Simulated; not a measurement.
Bi2O2S:
```
CELL_PARAMETERS angstrom
      3.79422     0.00000     0.00000
      0.00000     8.13203     0.00000
      0.00000     0.00000    37.00000
ATOMIC_POSITIONS crystal
  O  0.75000 0.87330 0.49886
  O  0.75000 0.38922 0.49960
  O  0.25000 0.12670 0.50114
  O  0.25000 0.61078 0.50040
  Bi 0.25000 0.93532 0.54172
  Bi 0.25000 0.36252 0.52967
  Bi 0.75000 0.06468 0.45828
  Bi 0.75000 0.63748 0.47033
  S  0.75000 0.11015 0.57409
  S  0.25000 0.88985 0.42591
```
Free-standing layer in the xy plane with vacuum along z and no interaction between images.

Relaxed with r²SCAN+D4. Special points in fractions of this cell's reciprocal vectors: Γ (0.000, 0.000, 0.000); X (0.500, 0.000, 0.000); S (0.500, 0.500, 0.000); Y (0.000, 0.500, 0.000).

Q: List the band energies nearest the valence-band maximum at these points for plane-wave PAW r²SCAN+D4 with spin–orbit coupling.

A: In eV from the valence-band maximum; about four levels below and three above (degenerate sets whole), none deeper than 8.9 eV; points with the same levels are listed once.

| k | below | above |
|---|---|---|
| Γ | -0.11 -0.11 0.00 0.00 | 2.11 2.11 2.41 2.41 |
| X | -0.45 -0.45 -0.45 -0.45 | 2.96 2.96 2.96 2.96 |
| S | -0.40 -0.40 -0.40 -0.40 | 3.05 3.05 3.05 3.05 |
| Y | -0.22 -0.22 -0.04 -0.04 | 2.58 2.58 2.73 2.73 |

Space group P2_1/m (Bi2O2Se zipper-type). The layer was typed in or built on a layer type; whether it exists free-standing was not checked. The r²SCAN+D4 relaxation kept the symmetry of its start; its stability against distortions is not shown here.

Potentials: the later of the program's two PAW sets.
